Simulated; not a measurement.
Cu2Te in space group Pn-3m (No. 224; Cu on 4c, Te on 2a) under volume change, the unnamed program at the PBE level (PAW), scaled uniformly.

| V (Å³/atom) | E − E(relaxed) (meV/atom) | P (GPa) | gap on the k-mesh (eV) |
|---|---|---|---|
| 27.357 | … | … | … |
| 28.259 | 15.1 | 2.85 | 2.05 |
| 29.160 | … | … | … |
| 30.062 | 0.0 | 0.00 | 1.94 |
| 30.964 | 3.2 | -1.10 | 1.83 |
| 31.866 | 12.1 | -2.02 | 1.73 |
| 32.768 | 25.7 | -2.79 | 1.63 |

**Question.** Fill in the missing entries.

**Answer.** 
- 29.160, E − E(relaxed) (meV/atom): 3.6
- 29.160, P (GPa): 1.30
- 29.160, gap on the k-mesh (eV): 2.05
- 27.357, E − E(relaxed) (meV/atom): 36.2
- 27.357, P (GPa): 4.69
- 27.357, gap on the k-mesh (eV): 1.97

**Question.** What does a third-order Birch–Murnaghan fit give for V₀, B₀ and B′?

**Answer.** V₀ = 30.06 Å³/atom, B₀ = 39.8 GPa, B′ = 4.8.

The cell is a constructed one: a structure type filled with these elements; neither database checked (COD, Materials Project) lists it. Its standing as an ambient phase is unchecked. The PBE relaxation kept the symmetry of its start; whether a distortion lowers the energy is not shown. The run is not spin-polarised. Scalar-relativistic: spin–orbit coupling is off unless named, which matters more the heavier the elements.

Potentials: the later of the program's two PAW sets.
